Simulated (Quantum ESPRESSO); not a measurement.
**How field gradients follow strain in Ca(BH$_{4}$)$_{2}$ (P-4)**

```xyz
22
Lattice="6.9926 0.0000 0.0000 0.0000 6.9926 0.0000 0.0000 0.0000 4.3505" Properties=species:S:1:pos:R:3 pbc="T T T"
Ca     3.4963     0.0000     1.0754
Ca     0.0000     3.4963     3.2751
B      1.3996     2.2036     1.0996
B      2.2036     5.5931     3.2509
B      5.5931     4.7890     1.0996
B      4.7890     1.3996     3.2509
H      2.6170     2.1178     1.0445
H      2.1178     4.3756     3.3060
H      4.3756     4.8748     1.0445
H      4.8748     2.6170     3.3060
H      0.9635     1.6657     2.1107
H      1.6657     6.0292     2.2398
H      6.0292     5.3269     2.1107
H      5.3269     0.9635     2.2398
H      1.1971     3.4158     1.1073
H      3.4158     5.7955     3.2432
H      5.7955     3.5769     1.1073
H      3.5769     1.1971     3.2432
H      0.8736     1.6613     0.1346
H      1.6613     6.1191     4.2159
H      6.1191     5.3313     0.1346
H      5.3313     0.8736     4.2159
```
The cell was made here from a computed Materials Project entry: atoms relaxed in the unchanged cell (PBE without dispersion, pw.x of a modified build of Quantum ESPRESSO, symmetry kept). The parent is Ca(BH4)2 in P-4; whether this form has been observed was not checked. Stability against distortions was not tested.

The last row's change in full: strained by +2 % along the unique axis and by -1 % across it, atoms relaxed (PBE, pw.x of Quantum ESPRESSO); the other rows go along the same path.

Method: field gradients by the PAW reconstruction of the field gradient on a scalar-relativistic PBE ground state (Quantum ESPRESSO, JTH datasets), 30 Ha, k-mesh 3×3×5 through Γ. Values are those of the named site's first atom. Cores are frozen. Against all-electron runs on small test molecules, this scheme's |Vzz| missed by +19 % on B, −3 to +1 % on H. Ca had no test against all-electron runs.

Unchanged cell: Vzz Ca (a.u.) = 0.137.

How do these values move along the path (axial strain (%): -2, +2)?


```json
[
 {"axial strain (%)": "-2", "Vzz Ca (a.u.)": "0.169"},
 {"axial strain (%)": "0", "Vzz Ca (a.u.)": "0.137"},
 {"axial strain (%)": "+2", "Vzz Ca (a.u.)": "0.125"}
]
```
